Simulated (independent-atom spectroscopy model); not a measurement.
Simulated characterisation of ErGa

Density 8.594 g/cm³ (from a DFT-relaxed cell); formula mass 237 g/mol; mass fractions Er 70.6 %, Ga 29.4 %.

**Photoelectron survey.** Simulated survey. Each area is atoms × Dirac-Hartree-Slater cross section × dipole angular factor (unpolarised light) × TPP-2M mean free path, with flat transmission and tabulated elemental binding energies, so there are no chemical shifts. The TPP-2M gap parameter is set to 0, which shortens the paths if the solid is an insulator. At this photon energy non-dipole terms are ignored and TPP-2M is extrapolated. Listed are full shells bound by more than 14 eV, with kinetic energy above 150 eV and area above 1 % of the strongest (a doublet is listed only if both partners pass the cuts on binding and kinetic energy, and then whole if its stronger partner passes 1 %); Auger lines and the 2s levels of N, O and F are left out, and shallow levels are bands in real solids.

Conditions: photon energy 5414.7 eV, 90° between source and analyser.

Peaks as binding energy (eV) (assignment, relative intensity): 24.7 (Er 5p3/2, 3.8), 31.4 (Er 5p1/2, 2.2), 50.6 (Er 5s, 2.6), 100.0 (Ga 3p3/2, 4.7), 103.5 (Ga 3p1/2, 2.5), 159.5 (Ga 3s, 7.0), 167.6 (Er 4d, 33.0), 320.2 (Er 4p3/2, 29.0), 366.2 (Er 4p1/2, 15.8), 449.8 (Er 4s, 14.7), 1116.4 (Ga 2p3/2, 32.3), 1143.2 (Ga 2p1/2, 17.3), 1299.0 (Ga 2s, 37.9), 1409.0 (Er 3d5/2, 86.7), 1453.0 (Er 3d3/2, 63.9), 1812.0 (Er 3p3/2, 100.0), 2006.0 (Er 3p1/2, 50.7), 2206.0 (Er 3s, 39.2).

**X-ray optical constants.** Calculated from Henke scattering factors for independent atoms, n = 1 − δ + iβ; rough below about 100 eV and near edges. The attenuation length counts photoabsorption alone, and no critical angle is given where β exceeds 0.3 δ.

```tsv
hν (eV)	δ	β	attenuation length (μm)	critical angle (°)
65	4.210e-02	5.687e-02	0.0267	–
96.9	2.353e-02	3.185e-02	0.0320	–
176	1.355e-02	1.667e-02	0.0336	–
381	5.157e-03	3.046e-03	0.0850	–
929.7	1.018e-03	2.723e-04	0.390	2.58
1486.7	3.947e-04	3.449e-04	0.192	–
1740	3.722e-04	2.008e-04	0.282	–
6403.8	3.410e-05	2.601e-06	5.92	0.473
12398.4	9.486e-06	1.157e-06	6.88	0.250
22162.9	3.040e-06	1.369e-07	32.5	0.141
```

The total electron density is 2.16 per Å³.

**Photon attenuation.** Mixture-rule values, computed from tabulated elemental coefficients (Elam et al. 2002): photoabsorption, coherent and incoherent scattering.

```
hν (keV)  μ/ρ (cm²/g)  half-value layer (mm)  photo (%)  coherent (%)  incoherent (%)
    3.27         1081               0.000746       99.3           0.7             0.0
    6.43        196.9                0.00410       97.5           2.4             0.0
      15        103.2                0.00782       97.9           2.0             0.1
      30        16.33                 0.0494       94.1           5.3             0.6
      40        7.553                  0.107       91.2           7.4             1.4
      80        4.833                  0.167       93.9           3.8             2.3
     150       0.9773                  0.825       83.2           6.3            10.6
     184       0.6033                   1.34       76.6           7.0            16.4
     356       0.1714                   4.71       45.3           7.2            47.5
     511       0.1085                   7.44       28.8           5.7            65.5
```

**Electron mean free paths.** Computed with TPP-2M (inelastic) and free-atom Dirac partial waves (elastic, transport); the effective attenuation length for overlayers is L = λ(1 − 0.738 ω) with albedo ω = λ/(λ + λ_tr). The TPP-2M gap parameter is set to 0, which shortens the paths if the solid is an insulator. Both formulas are extrapolated above 2 keV.

TPP-2M valence count per formula unit: 12; free-electron plasmon energy 19.0 eV.

```csv
energy (eV),inelastic λ (nm),elastic (nm),transport (nm),albedo,attenuation length (nm)
300,0.831,0.537,1.93,0.301,0.646
351,0.916,0.581,2.09,0.305,0.710
500,1.16,0.694,2.47,0.318,0.884
700,1.46,0.823,3.20,0.314,1.12
1360,2.40,1.16,6.30,0.276,1.91
1400,2.46,1.18,6.50,0.274,1.96
2000,3.24,1.43,9.92,0.246,2.65
5000,6.80,2.41,33.8,0.168,5.96
```
